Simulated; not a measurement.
BN in space group P6_3mc (No. 186; Pearson symbol hP12), PBE+D3(BJ) (plane waves, PAW), all energies at zero smearing, with the estimated change up to a 700 eV cutoff added, with one set of potentials and settings (totals compare only within such a set). Cell of 12 atoms (6 B, 6 N): -3256.160 eV.

```tsv
element	reference phase	E (eV/atom)
B	R-3m, 12 atoms in the cell	-156.1236
N	P4_2/mnm, 4 atoms in the cell	-384.0790
```

Formation energy per atom, worked out: (-3256.160 − 6×(-156.1236) − 6×(-384.0790))/12 = -1.245 eV/atom (-120 kJ per mol of atoms), at 0 K, without zero-point energy or fitted corrections.

The start of the workflow was typed in or built on a structure type. Its sites differ from those of the usual phase in this space group: another stacking or structure type. The PBE+D3(BJ) relaxation kept the symmetry of its start; whether a distortion lowers the energy is not shown. The references are the lowest solids computed at this level, not always the standard phases (solids in place of the gases).

Potentials: the later of the program's two PAW sets.
